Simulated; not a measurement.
Relaxed-ion elastic tensor of GaAs in space group Pa-3 (No. 205; Ga on 8c, As on 8c) in GPa (Voigt order), PBEsol (plane waves, PAW); density 5.78 g/cm³, 20.78 Å³ per atom.

```
 123  39.0  39.0   0.0   0.0   0.0
39.0   123  39.0   0.0   0.0   0.0
39.0  39.0   123   0.0   0.0   0.0
 0.0   0.0   0.0  45.3   0.0   0.0
 0.0   0.0   0.0   0.0  45.3   0.0
 0.0   0.0   0.0   0.0   0.0  45.3
```

Task: Is the crystal mechanically stable?

Result: Yes: the smallest eigenvalue of C is 45.3 GPa.

Task: Work out the Voigt, Reuss and Hill averages.

Result: K_V = 67.1, K_R = 67.1, K_H = 67.1; G_V = 44.1, G_R = 44.0, G_H = 44.1 GPa.

Task: Give Young's modulus, Poisson's ratio, Pugh's ratio and the universal anisotropy index.

Result: E = 9KG/(3K + G) = 108 GPa; ν = 0.23; K/G = 1.52 (brittle by the Pugh limit of 1.75); A_U = 5G_V/G_R + K_V/K_R − 6 = 0.01.

Task: Estimate the sound speeds and the Debye temperature.

Result: v_l = √((K + 4G/3)/ρ) = 4670 m/s, v_t = √(G/ρ) = 2760 m/s, mean 3060 m/s; Θ = (h/k)(3n/4πV)^(1/3) v_m = 331 K.

Task: Give the Zener ratio and Young's modulus along [100], [110] and [111].

Result: A = 2C44/(C11 − C12) = 1.07; 1/E = S11 − 2(S11 − S12 − S44/2)Γ with Γ = 0, 1/4, 1/3 gives 105, 109, 111 GPa.

The workflow started from a Materials Project entry (that database holds measured and hypothetical structures alike); the Crystallography Open Database copy checked does not list it. It is not the phase usual at ambient conditions (space group No. 216). Symmetry was held in the PBEsol relaxation; whether a distortion lowers the energy is not shown. As this level gives no gap, shear constants depend on the k-mesh and smearing (Fermi–Dirac, 0.1 eV here).

Potentials: the earlier of the program's two PAW sets. The files were generated under PBE; for other functionals the program regenerates the frozen cores, and for LDA and PBEsol the local potential too.
